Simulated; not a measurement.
Input:

Input:
```yaml
crystal:
  lattice:
    - [-2.214999925, 2.214999925, 7.2272047464]
    - [2.214999925, -2.214999925, 7.2272047464]
    - [2.214999925, 2.214999925, -7.2272047464]
  atoms:
    - { symbol: F, position: [0.1506485496, 0.1506485496, 0.0] }
    - { symbol: F, position: [0.8493514504, 0.8493514504, 0.0] }
    - { symbol: Cs, position: [0.3554737163, 0.3554737163, 0.0] }
    - { symbol: Cs, position: [0.6445262837, 0.6445262837, 0.0] }
    - { symbol: F, position: [0.5, 0.0, 0.5] }
    - { symbol: F, position: [0.0, 0.5, 0.5] }
    - { symbol: Ag, position: [0.0, 0.0, 0.0] }
kpoints:
  mp_grid: { grid: [13, 13, 13] }
  band_path:
    path:
      - [[0.0, 0.0, 0.0], [0.0, 0.0, 0.5], [0.25, 0.25, 0.25], [0.0, 0.5, 0.0], [0.0, 0.0, 0.0], [0.5, 0.5, -0.5], [0.2734826294, 0.7265173706, -0.2734826294]]  # Γ-X-P-N-Γ-M-S
      - [[-0.2734826294, 0.2734826294, 0.2734826294], [0.0, 0.0, 0.0]]  # S_0-Γ
      - [[0.0, 0.0, 0.5], [-0.0469652587, 0.0469652587, 0.5]]  # X-R
      - [[0.5, 0.5, -0.0469652587], [0.5, 0.5, -0.5]]  # G-M
    npoints: 12
basis: { xc_grid: 2 }
hamiltonian:
  xc: pbesol
  pseudopotentials: { kind: paw }
scf:
  n_extra_bands: 14
  convergence: { dr2_threshold: 0.0000000001 }
  occupations: { method: gaussian, width: 0.05 }
checkpoint: { write: metal.run }
output:
  forces: true
  stress: true
  eigenvalues: true
  cutoff_correction: 700 eV
  dos:
    e_range: [-15.0, 12.0]
    de: 0.05
    nscf_kmesh: { grid: [20, 20, 20] }
    projected: { site_lists: { cell: [Ag, Cs, F] } }
```

Output (shortened):

```
basis.fft_grid_basis auto: the FFT boxes are laid along the combinations [[1, 0, 1], [0, 1, 1], [0, 0, 1]] of the cell's own vectors, 4.430, 4.430 and 7.877 Å …
Pseudopotential: F, paw, valence charge 7
Pseudopotential: Cs, paw, valence charge 9
Pseudopotential: Ag, paw, valence charge 19
Functional definition: PBEsol
Crystal: 7 atoms, lattice volume = 141.833 Å³
Basis set: ecut = 420 eV, 2793 PW (Γ), FFT grids on a1+a3, a2+a3, a3, exchange–correlation on 60×60×108 points (8 copies of the dense FFT grid, shifted against one another)
Bands: 47, of which v1, the nominal top of the filled ones, is band 33 counted from 1 (32 counted from 0)
Symmetry: 16 space group operations
Space group: I4/mmm (ITA 139), of the structure as read, at distance tolerance 5.2e-5 Å
k-points: 196 of 2197
SCF iter   1: F=—  HF=-21899.115577 eV  |F-HF|=—  |Δ(HF+E_count)|=         —  Δρ=1.22e-2  dr2=1.40e-1  ethr=1.77e-3  ⟨swp⟩=7.2  Hψ=42528  notcnv=0  defer=332
preconditioner: auto → LDOS
SCF iter   2: F=—  HF=-21899.103718 eV  |F-HF|=—  |Δ(HF+E_count)|=   1.19e-2  Δρ=1.15e-2  dr2=1.03e-1  ethr=2.15e-4  ⟨swp⟩=2.8  Hψ=20468  notcnv=0  defer=1402
SCF iter   3: F=—  HF=-21899.074072 eV  |F-HF|=—  |Δ(HF+E_count)|=   2.96e-2  Δρ=1.73e-3  dr2=3.67e-3  ethr=1.58e-4  ⟨swp⟩=2.4  Hψ=15381  notcnv=0  defer=1402
SCF iter   4: F=—  HF=-21899.073856 eV  |F-HF|=—  |Δ(HF+E_count)|=   2.16e-4  Δρ=8.81e-4  dr2=1.48e-3  ethr=5.65e-6  ⟨swp⟩=2.7  Hψ=14001  notcnv=0  defer=1402
SCF iter   5: F=—  HF=-21899.073760 eV  |F-HF|=—  |Δ(HF+E_count)|=   9.59e-5  Δρ=7.37e-4  dr2=6.44e-4  ethr=2.28e-6  ⟨swp⟩=2.0  Hψ=8575  notcnv=0  defer=1402
SCF iter   6: F=—  HF=-21899.073736 eV  |F-HF|=—  |Δ(HF+E_count)|=   2.39e-5  Δρ=3.29e-4  dr2=1.38e-4  ethr=9.91e-7  ⟨swp⟩=2.4  Hψ=10933  notcnv=0  defer=1402
SCF iter   7: F=—  HF=-21899.073740 eV  |F-HF|=—  |Δ(HF+E_count)|=   3.83e-6  Δρ=1.56e-4  dr2=3.44e-5  ethr=2.12e-7  ⟨swp⟩=1.2  Hψ=9499  notcnv=0  defer=1401
SCF iter   8: F=—  HF=-21899.073790 eV  |F-HF|=—  |Δ(HF+E_count)|=   5.02e-5  Δρ=1.17e-4  dr2=2.09e-5  ethr=5.29e-8  ⟨swp⟩=1.0  Hψ=8650  notcnv=0  defer=1398
SCF iter  14: F=-21899.073783 eV  HF=-21899.073783 eV  |F-HF|=2.18e-11  |Δ(HF+E_count)|=  1.27e-10  Δρ=1.82e-7  dr2=6.01e-11  ethr=1.00e-12  ⟨swp⟩=11.6  Hψ=44795  notcnv=0
SCF 1 converged in 14 iterations: F = -21899.073783 eV  dr2 = 6.01e-11
NSCF: frozen V_eff on 112 k-points
NSCF: frozen V_eff on 641 k-points
SCF converged after 14 iterations
Free energy (F): -21899.073783 eV
Harris-Foulkes:  -21899.073783 eV  (|F-HF|=2.18e-11)
Internal energy: -21899.066711 eV  (E = F + TS)
E sigma→0 (E₀):  -21899.070247 eV
Entropy (-TS):   -0.007072 eV (-1.010 meV/atom)
Estimated correction to a cutoff of 700 eV: -0.026714 eV
Fermi energy:    5.544923 eV
--- Per-component energies (eV) ---
  E_band       = -575.486548
  E_kinetic    = 1632.892564
  E_local      = -7801.069093  (includes V_loc(G=0)·N_el)
  E_nonlocal   = 442.954587
  E_hartree    = 3378.681542
  E_xc         = -843.422305
  E_vxc        = -892.017019  (∫ρ·V_xc dr)
  E_paw        = -14574.863664  (= ΣΔE_a)
  E_vpaw       = -715.618573  (= ΣTr[D̂ρ^β])
  E_aug_tail   = 0.008326  (compensation charges beyond the density's cutoff)
  E_ewald      = -4135.029498
  E_core_change = 0.780830  (= ΣΔE_core)
  E_smearing   = -0.007072  (= −TS)
  E_closure    =  0.000000  (closes the sum)
  Σ components = -21899.073783   (vs F -21899.073783, Δ=0.00e0)
  [band-id]    e_kinetic+e_local+e_nonlocal+2·e_hartree+e_vxc+e_vpaw+e_augmentation_tail = -575.486124   (vs E_band -575.486548, Δ=4.25e-4)
--- Forces (eV/Å), atoms counted from 1 ---
  atom   1  F      0.00000000     0.00000000    -0.00134029
  atom   2  F      0.00000000     0.00000000     0.00134029
  atom   3  Cs     0.00000000     0.00000000     0.00070730
  atom   4  Cs     0.00000000     0.00000000    -0.00070730
  atom   5  F      0.00000000     0.00000000     0.00000000
  atom   6  F      0.00000000     0.00000000     0.00000000
  atom   7  Ag     0.00000000     0.00000000     0.00000000
  max |Σ_I F_I| component: 1.08e-19 eV/Å
--- Stress (GPa, compression-positive) ---
        0.005047       0.000000       0.000000
        0.000000       0.005047       0.000000
        0.000000       0.000000      -0.003183
  P = ⅓ Tr σ = 0.0023 GPa (0.023 kbar)
--- Band table (eV; the first three rows and the last of 196) ---
  k-point 0: bands = ["-85.0461", "-48.5600", "-48.5600", "-48.5554", "-16.4949", "-16.2183", "-15.6600", "-15.5651", "-14.0686", "-14.0130", "-1.5316", "-1.0316", "-1.0316", "-0.9856", "-0.9856", "-0.8189", "1.0916", "1.3157", "1.3157", "1.8476", "2.2327", …
  k-point 1: bands = ["-85.0461", "-48.5600", "-48.5600", "-48.5554", "-16.4808", "-16.2196", "-15.6555", "-15.5620", "-14.0717", "-14.0200", "-1.5434", "-1.0803", "-1.0280", "-0.9946", "-0.9628", "-0.7917", "1.0483", "1.1475", "1.2192", "1.7633", "2.0981", …
  k-point 2: bands = ["-85.0461", "-48.5601", "-48.5601", "-48.5554", "-16.4415", "-16.2233", "-15.6438", "-15.5549", "-14.0780", "-14.0381", "-1.5749", "-1.2099", "-1.0435", "-1.0207", "-0.9288", "-0.7228", "0.7834", "0.8134", "1.0873", "1.5825", "1.9591", …
  k-point 195: bands = ["-85.0461", "-48.5600", "-48.5600", "-48.5554", "-16.4788", "-16.2190", "-15.6491", "-15.5914", "-14.0421", "-14.0335", "-1.4134", "-1.1993", "-1.1847", "-0.9356", "-0.8176", "-0.7811", "0.8844", "1.1714", "1.3049", "1.9897", "2.1614", …
```

Cost: around 5 core-minutes (rough) on shared cores.

The workflow started from an entry of the Crystallography Open Database (COD). Its standing as an ambient phase is unchecked. The cell was relaxed with PBEsol under the symmetry of its start; whether a distortion lowers the energy is not shown. No spin polarisation was allowed. With an odd number of electrons in the cell and no spin polarisation, the count alone makes it a metal. Spin–orbit coupling is left out wherever it is not named.

Potentials: the later of the program's two PAW sets.

The program is a plane-wave DFT code.
